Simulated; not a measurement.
## Notes on TlFe2Se2

```xyz
5
Lattice="-0.0543 3.8282 -0.0410 3.7843 -0.0543 0.0187 1.8326 1.9580 -6.5118" Properties=species:S:1:pos:R:3 pbc="T T T"
Fe    1.8900    3.8377   -3.3066
Fe    3.8065    1.9008   -3.2156
Se    1.8155    1.9178   -1.8078
Se    3.6401    3.8151   -4.7131
Tl   -0.0018    3.7885   -0.0453
```

The numbers come from plane-wave PAW DFT: r2SCAN, spin-orbit coupling, 500 eV, 5×5×3 Γ-centred k points, fermi-dirac occupations (width 0.0133 eV). Nothing was relaxed.

Magnetic state (reached from a saved solution, and it need not be the lowest): Fe1 along (0.26, 0.28, -0.92), Fe2 along (0.26, 0.28, -0.92).

- Moments: Fe1 2.90, Fe2 2.92 μB of spin moment in small spheres round the atoms, which read low; net size 6.56 μB a cell.
- Stress: The pressure is 11.7 GPa (compression positive), so with the atoms held at these fractions the cell would first expand; the forces are large, so a full relaxation may end otherwise. The principal stresses 7.2, 10.9, 17.2 GPa differ, so its shape would change too.
- Electronic structure: It is a metal, with about 3.3 states/eV a cell as the mean within 0.25 eV of the Fermi level, mostly Fe d (67 %) and Se p (23 %).
- Formation energy: -0.15 eV an atom against the elements' usual phases (free molecules for gases, crystals otherwise, with no correction for O₂ or N₂), so it is bound against them; other compounds may still compete. Relaxing would lower it.

Origin: a cell with some sites substituted, so it need not be a known compound. Caveats: the k mesh is coarse if the cell is a metal; atoms or cell far from equilibrium.

Timing: the run behind this (5 atoms in its input) took 2.9 min on 2 threads (processor not recorded). The program was a development build.
